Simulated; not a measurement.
**Property card for B**

B:
```cif
data_B6
_chemical_formula_sum 'B6'
_space_group_name_H-M_alt 'Pm-3m'
_space_group_IT_number 221
_space_group_name_Hall '-P 4 2 3'
_cell_length_a 4.14421
_cell_length_b 4.14421
_cell_length_c 4.14421
_cell_angle_alpha 90.000
_cell_angle_beta 90.000
_cell_angle_gamma 90.000
loop_
_atom_site_label
_atom_site_type_symbol
_atom_site_symmetry_multiplicity
_atom_site_Wyckoff_symbol
_atom_site_fract_x
_atom_site_fract_y
_atom_site_fract_z
_atom_site_occupancy
B1 B 6 f 0.19533 0.50000 0.50000 1
```

Space group Pm-3m (No. 221); conventional cell a = b = c = 4.1442 Å, α = β = γ = 90.00°.

Method: the unnamed program at the PBEsol level (PAW). The cell and atoms are relaxed at this level. Other levels are named where they apply.

Cell and energy:

```json
{
  "volume_per_atom": "11.86 Å³",
  "density": "1.51 g/cm³"
}
```

Electronic structure:

```json
{
  "electronic_character": "metallic (no gap)",
  "Density of states at the Fermi level": "0.66 states/eV per atom (mean over ±0.08 eV)"
}
```

Mechanics:

```json
{
  "Bulk modulus (Birch–Murnaghan fit)": "128 GPa",
  "Pressure derivative B′": "3.4",
  "Elastic constants (relaxed ions, GPa)": "C11 = 160, C12 = 111, C44 = 26.2",
  "mechanical_stability": "stable (all eigenvalues of C positive)",
  "hill_bulk_and_shear_moduli": "127 and 25.4 GPa",
  "Young's modulus": "71.6 GPa",
  "Poisson's ratio": "0.41",
  "debye_temperature_from_the_elastic_constants": "606 K"
}
```

Phonons:

```json
{
  "highest_zone_centre_frequency": "1305 cm⁻¹",
  "zone_centre_stability": "no imaginary mode at Γ"
}
```

The start of the workflow was typed in or built on a structure type; neither database checked (COD, Materials Project) lists it. It is not the phase usual at ambient conditions (space group No. 166). The cell was relaxed with PBEsol under the symmetry of its start. As this level gives no gap, shear constants depend on the k-mesh and smearing (Fermi–Dirac, 0.1 eV here). As this level gives no gap, phonon frequencies hold no LO–TO term and depend on the k-mesh and smearing (Fermi–Dirac, 0.1 eV here).

Potentials: the earlier of the program's two PAW sets. The files were generated under PBE; for other functionals the program regenerates the frozen cores, and for LDA and PBEsol the local potential too.
